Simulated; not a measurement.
Cu3Sb (P6/mmm) was relaxed and computed twice (plane waves, PAW), once with PBE and once with PBEsol.

```
                                                                          run 1                                                        run 2
--------------------  ---------------------------------------------------------  -----------------------------------------------------------
cell                  a = b = 4.533 Å, c = 4.946 Å, α = β = 90.00°, γ = 120.00°  a = b = 4.4469 Å, c = 4.8565 Å, α = β = 90.00°, γ = 120.00°
ΔH_f (eV/atom)                                                             0.42                                                         0.52
B₀ by P(V) fit (GPa)                                                       56.1                                                         69.2
```

Q: Which run used which functional?

A: Run 1 is PBE, run 2 is PBEsol.

Typed or built starts, not in the databases checked: Cu3Sb, P6/mmm (Sb on 1a, Cu on 1b, Cu on 2c). Unstable at this level: Cu3Sb, P6/mmm (Sb on 1a, Cu on 1b, Cu on 2c) with PBEsol. All cells were relaxed under the symmetry of their starts (and spin orders); stability against distortions was not tested throughout. Named crystals with no word on spin ran without spin polarisation. Spin–orbit coupling is left out wherever it is not named.

Potentials: the earlier of the program's two PAW sets. The files were generated under PBE; for other functionals the program regenerates the frozen cores, and for LDA and PBEsol the local potential too.

The program is a plane-wave DFT code.

Formation energies count from the lowest solids of the elements computed at the same level, not from gases.
